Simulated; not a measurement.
The slice is one period of a {100} plane through atoms; its size isn't given.

The numbers are results of PBEsol (plane waves to 420 eV, PAW, scalar-relativistic), not measurements. Near the nuclei the fields are pseudised (PAW); where an atom keeps semicore shells as valence, they peak there.

```
|99876432211000000000001122346789|
|98875432211000000000001122345788|
|77764332111100000000011112334677|
|66544322111100000000011112234456|
|44433222111111111111111112223344|
|33332221111111111111111111222333|
|22222211111122222222211111122222|
|22211111112222333332222111111122|
|11111111122233444443322211111111|
|11111111223344555554433221111111|
|00001111223455666665543221111000|
|00000112234556667666554322110000|
|00000112234566777776654322110000|
|00000112345667777777665432110000|
|00000112345667777777665432110000|
|00000112345677777777765432110000|
|00000112345667777777665432110000|
|00000112345667777777665432110000|
|00000112234566777776654322110000|
|00000112234556667666554322110000|
|00001111223455666665543221111000|
|11111111223344555554433221111111|
|11111111122233444443322211111111|
|22211111112222333332222111111122|
|22222211111122222222211111122222|
|33332221111111111111111111222333|
|44433222111111111111111112223344|
|66544322111100000000011112234456|
|77764332111100000000011112334677|
|98875432211000000000001122345788|
|99876432211000000000001122346789|
|99976432211000000000001122346799|
```
Scale: ten equal steps from -0.87 (start of '0') to 1.75 (end of '9'), in the order '0123456789'. Values: log₁₀ of the valence density in e/Å³. The map has 32 points along u (one character each, u = 0 at the left) and 32 along v (v = 0 in the bottom row). The scale is logarithmic, as a density can span decades between atoms and voids.

```
|xxxxx.=+****=-:...:-=****+=.xxxx|
|xxxx :=*****=-:...:-=*****=: xxx|
|xxxx.-+****+=-:...:-=+****+-.xxx|
|xx .-+*****+-::...::-+*****+-. x|
|..:-+***#*+=-::...::-=+*#***+-:.|
|===+***##*=-:::::::::-=*##***+==|
|++****##*+-:::-----:::-+*##****+|
|*****##*+-::-=+++++=-::-+*##****|
|*******+-::-=*##%##*=-::-+******|
|*****+=-::-=*#%@@@%#*=-::-=+****|
|***++=-::-=*#%@@@@@%#*=-::-=++**|
|====--::-=*#%%@xxx@%%#*=-::--===|
|----::::=*#%%xxxxxxx%%#*=::::---|
|:::::::-+#%@@xxxxxxx@@%#+-::::::|
|......:-+#@@xxxxxxxxx@@#+-:.....|
|......:-+%@@xxxxxxxxx@@%+-:.....|
|......:-+#@@xxxxxxxxx@@#+-:.....|
|:::::::-+#%@@xxxxxxx@@%#+-::::::|
|----::::=*#%%xxxxxxx%%#*=::::---|
|====--::-=*#%%@xxx@%%#*=-::--===|
|***++=-::-=*#%@@@@@%#*=-::-=++**|
|*****+=-::-=*#%@@@%#*=-::-=+****|
|*******+-::-=*##%##*=-::-+******|
|*****##*+-::-=+++++=-::-+*##****|
|++****##*+-:::-----:::-+*##****+|
|===+***##*=-:::::::::-=*##***+==|
|..:-+***#*+=-::...::-=+*#***+-:.|
|xx .-+*****+-::...::-+*****+-. x|
|xxxx.-+****+=-:...:-=+****+-.xxx|
|xxxx :=*****=-:...:-=*****=: xxx|
|xxxxx.=+****=-:...:-=****+=.xxxx|
|xxxxx.=+****+-:...:-+****+=.xxxx|
```
Scale: ten equal steps from 0.13 (start of ' ') to 0.55 (end of '@'), in the order ' .:-=+*#%@'. Values: electron localisation function (ELF). The map has 32 points along u (one character each, u = 0 at the left) and 32 along v (v = 0 in the bottom row). Points within 0.5 Å of a nucleus are blanked (x), as the pseudised field means little there.

### Question
Which relaxed crystal do these maps come from?
A. hypothetical CrGe (rock salt)
B. hypothetical PdGe (rock salt)
C. hypothetical YSi (rock salt)

### Answer
B, hypothetical PdGe (rock salt). Atoms on the slice: Ge at (0.00, 0.00); Pd at (0.50, 0.50)

All were relaxed with their symmetry unable to fall. CrGe was placed on the rocksalt prototype; in this space group it isn't among the measured cells at hand, so it is a hypothetical phase, unless it forms under other conditions. PdGe is run without spin polarisation. PdGe was placed on the rocksalt prototype; in this space group it isn't among the measured cells at hand, so it is a hypothetical phase, unless it forms under other conditions; the measured ambient cells at hand have space group No. 62. Relaxed CrGe ends ferromagnetic. YSi is run without spin polarisation. YSi was placed on the rocksalt prototype; in this space group it isn't among the measured cells at hand, so it is a hypothetical phase, unless it forms under other conditions. The magnetic order is the one the run started from; other orders were not tried. (This holds for the magnetic or f-shell members.)
